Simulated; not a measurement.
A run. Input:

Input:
```yaml
crystal:
  lattice:
    - [4.3384671447, 0.0, 0.0]
    - [0.0, 4.3384671447, 0.0]
    - [0.0, 0.0, 7.0765089517]
  atoms:
    - { symbol: La, position: [0.0, 0.5, 0.3074049766] }
    - { symbol: La, position: [0.5, 0.0, 0.6925950234] }
    - { symbol: Ge, position: [0.0, 0.5, 0.8192958194] }
    - { symbol: Ge, position: [0.5, 0.0, 0.1807041806] }
    - { symbol: Ru, position: [0.0, 0.0, 0.0] }
    - { symbol: Ru, position: [0.5, 0.5, 0.0] }
kpoints:
  mp_grid: { grid: [10, 10, 6] }
  band_path:
    path:
      - [[0.0, 0.0, 0.0], [0.0, 0.5, 0.0], [0.5, 0.5, 0.0], [0.0, 0.0, 0.0], [0.0, 0.0, 0.5], [0.0, 0.5, 0.5], [0.5, 0.5, 0.5], [0.0, 0.0, 0.5]]  # Γ-X-M-Γ-Z-R-A-Z
      - [[0.0, 0.5, 0.0], [0.0, 0.5, 0.5]]  # X-R
      - [[0.5, 0.5, 0.0], [0.5, 0.5, 0.5]]  # M-A
    npoints: 12
hamiltonian:
  xc: r2scan
  pseudopotentials: { kind: paw }
scf:
  n_extra_bands: 12
  convergence: { dr2_threshold: 0.0000000001 }
  occupations: { method: gaussian, width: 0.05 }
checkpoint: { write: metal.run }
output:
  forces: true
  stress: true
  eigenvalues: true
  cutoff_correction: 700 eV
  dos:
    e_range: [-15.0, 12.0]
    de: 0.05
    nscf_kmesh: { grid: [14, 14, 9] }
    projected: { site_lists: { cell: [Ge, La, Ru] } }
```

Output (shortened):

```
La: projections on atomic orbitals take those of the free atom [Kr 4d10] 4f0 5s2 5p6 5d1 6s2, of charge +0.00 (hamiltonian.pseudopotentials.projection_atoms) …
Pseudopotential: La, paw, valence charge 11
Pseudopotential: Ge, paw, valence charge 14
Pseudopotential: Ru, paw, valence charge 16
Functional definition: r2SCAN
Crystal: 6 atoms, lattice volume = 133.196 Å³
Basis set: ecut = 500 eV, 3361 PW (Γ), exchange–correlation on 128×128×216 points (64 copies of the dense FFT grid, shifted against one another)
Bands: 53, of which v1, the nominal top of the filled ones, is band 41 counted from 1 (40 counted from 0)
Symmetry: 16 space group operations
Space group: P4/nmm (ITA 129), of the structure as read, at distance tolerance 5.1e-5 Å
k-points: 84 of 600
SCF iter   1: F=—  HF=-32920.959400 eV  |F-HF|=—  |Δ(HF+E_count)|=         —  Δρ=1.03e-2  dr2=3.73e-1  dr2_τ=4.26e-2  ethr=1.77e-3  ⟨swp⟩=6.4  Hψ=16187  notcnv=0  defer=63
preconditioner: auto → Kerker (q_TF=auto, 2.516 Å⁻¹)
SCF iter   2: F=—  HF=-32921.051233 eV  |F-HF|=—  |Δ(HF+E_count)|=   9.18e-2  Δρ=5.26e-3  dr2=9.35e-2  dr2_τ=3.79e-3  ethr=4.54e-4  ⟨swp⟩=3.9  Hψ=8610  notcnv=0  defer=591
SCF iter   3: F=—  HF=-32921.041369 eV  |F-HF|=—  |Δ(HF+E_count)|=   9.86e-3  Δρ=1.94e-3  dr2=2.44e-2  dr2_τ=5.92e-4  ethr=1.14e-4  ⟨swp⟩=3.7  Hψ=6083  notcnv=0  defer=591
SCF iter   4: F=—  HF=-32921.039555 eV  |F-HF|=—  |Δ(HF+E_count)|=   1.81e-3  Δρ=7.28e-4  dr2=2.04e-3  dr2_τ=2.72e-5  ethr=2.98e-5  ⟨swp⟩=2.7  Hψ=5566  notcnv=0  defer=591
SCF iter   5: F=—  HF=-32921.039673 eV  |F-HF|=—  |Δ(HF+E_count)|=   1.18e-4  Δρ=3.48e-4  dr2=9.31e-4  dr2_τ=9.11e-6  ethr=2.48e-6  ⟨swp⟩=2.0  Hψ=6840  notcnv=0  defer=588
SCF iter   6: F=—  HF=-32921.039721 eV  |F-HF|=—  |Δ(HF+E_count)|=   4.79e-5  Δρ=2.81e-4  dr2=3.56e-4  dr2_τ=6.76e-6  ethr=1.14e-6  ⟨swp⟩=2.0  Hψ=6493  notcnv=0  defer=588
SCF iter   7: F=—  HF=-32921.039697 eV  |F-HF|=—  |Δ(HF+E_count)|=   2.39e-5  Δρ=9.26e-5  dr2=1.33e-5  dr2_τ=1.29e-6  ethr=4.35e-7  ⟨swp⟩=2.0  Hψ=4612  notcnv=0  defer=588
SCF iter   8: F=—  HF=-32921.039694 eV  |F-HF|=—  |Δ(HF+E_count)|=   3.43e-6  Δρ=5.28e-5  dr2=1.02e-5  dr2_τ=3.23e-7  ethr=1.62e-8  ⟨swp⟩=2.7  Hψ=6732  notcnv=0  defer=588
SCF iter  12: F=-32921.039697 eV  HF=-32921.039697 eV  |F-HF|=1.46e-11  |Δ(HF+E_count)|=  9.02e-10  Δρ=1.94e-7  dr2=5.59e-11  dr2_τ=2.31e-12  ethr=1.00e-12  ⟨swp⟩=14.0  Hψ=25737  notcnv=0
SCF 1 converged in 12 iterations: F = -32921.039697 eV  dr2 = 5.59e-11
NSCF: frozen V_eff on 111 k-points
NSCF: frozen V_eff on 180 k-points
SCF converged after 12 iterations
Free energy (F): -32921.039697 eV
Harris-Foulkes:  -32921.039697 eV  (|F-HF|=1.46e-11)
Internal energy: -32921.033029 eV  (E = F + TS)
E sigma→0 (E₀):  -32921.036363 eV
Entropy (-TS):   -0.006668 eV (-1.111 meV/atom)
Estimated correction to a cutoff of 700 eV: -0.010893 eV
Fermi energy:    13.966133 eV
--- Per-component energies (eV) ---
  E_band       = -604.677727
  E_kinetic    = 1644.595865
  E_local      = -11675.628838  (includes V_loc(G=0)·N_el)
  E_nonlocal   = 1717.882832
  E_hartree    = 4939.590519
  E_xc         = -774.090248
  E_vxc        = -995.194348  (∫ρ·V_xc dr)
  E_paw        = -21903.994414  (= ΣΔE_a)
  E_vpaw       = -1237.642650  (= ΣTr[D̂ρ^β])
  E_aug_tail   = 0.000241  (compensation charges beyond the density's cutoff)
  E_vtau       = 62.127690  (kinetic-family band-sum trace: ∫τ·v_τ [+ j·A + Jᵃ·Aᵃ] dr)
  E_ewald      = -6866.732568
  E_core_change = -2.656418  (= ΣΔE_core)
  E_smearing   = -0.006668  (= −TS)
  E_closure    = 0.000000  (closes the sum)
  Σ components = -32921.039697   (vs F -32921.039697, Δ=0.00e0)
  [band-id]    e_kinetic+e_local+e_nonlocal+2·e_hartree+e_vxc+e_vpaw+e_augmentation_tail+e_vtau = -604.678169   (vs E_band -604.677727, Δ=-4.42e-4)
--- Forces (eV/Å), atoms counted from 1 ---
  atom   1  La     0.00000000     0.00000000    -0.00066684
  atom   2  La     0.00000000     0.00000000     0.00066684
  atom   3  Ge     0.00000000     0.00000000     0.00044889
  atom   4  Ge     0.00000000     0.00000000    -0.00044889
  atom   5  Ru     0.00000000     0.00000000     0.00000000
  atom   6  Ru     0.00000000     0.00000000     0.00000000
  max |Σ_I F_I| component: 1.08e-19 eV/Å
--- Stress (GPa, compression-positive) ---
       -0.000874       0.000000       0.000000
        0.000000      -0.000874       0.000000
        0.000000       0.000000       0.001759
  P = ⅓ Tr σ = 0.0000 GPa (0.000 kbar)
--- Band table (eV; the first three rows and the last of 84) ---
  k-point 0: bands = ["-60.3457", "-60.3210", "-29.7374", "-29.7374", "-29.5853", "-29.5853", "-29.5273", "-29.4879", "-19.6843", "-19.6261", "-10.6651", "-10.6590", "-10.6568", "-10.6507", "-10.6421", "-10.6421", "-10.6420", "-10.6420", "-10.6285", …
  k-point 1: bands = ["-60.3457", "-60.3210", "-29.7374", "-29.7374", "-29.5853", "-29.5853", "-29.5273", "-29.4879", "-19.6823", "-19.6280", "-10.6651", "-10.6590", "-10.6568", "-10.6507", "-10.6422", "-10.6422", "-10.6420", "-10.6420", "-10.6286", …
  k-point 2: bands = ["-60.3457", "-60.3210", "-29.7374", "-29.7374", "-29.5853", "-29.5853", "-29.5274", "-29.4879", "-19.6779", "-19.6325", "-10.6651", "-10.6590", "-10.6568", "-10.6507", "-10.6422", "-10.6422", "-10.6420", "-10.6420", "-10.6290", …
  k-point 83: bands = ["-60.3332", "-60.3332", "-29.7598", "-29.7598", "-29.5698", "-29.5698", "-29.5056", "-29.5056", "-19.6290", "-19.6290", "-10.6587", "-10.6587", "-10.6518", "-10.6518", "-10.6512", "-10.6512", "-10.6472", "-10.6472", "-10.6282", …
```

Cost: very roughly 3 core-minutes on shared cores.

The workflow started from a Materials Project entry (that database holds measured and hypothetical structures alike); the Crystallography Open Database copy checked does not list it. Its standing as an ambient phase is unchecked. Symmetry was held in the r²SCAN relaxation; whether a distortion lowers the energy is not shown. The run is not spin-polarised. Scalar-relativistic: spin–orbit coupling is off unless named, which matters more the heavier the elements.

Potentials: the later of the program's two PAW sets.

The program is a plane-wave DFT code.
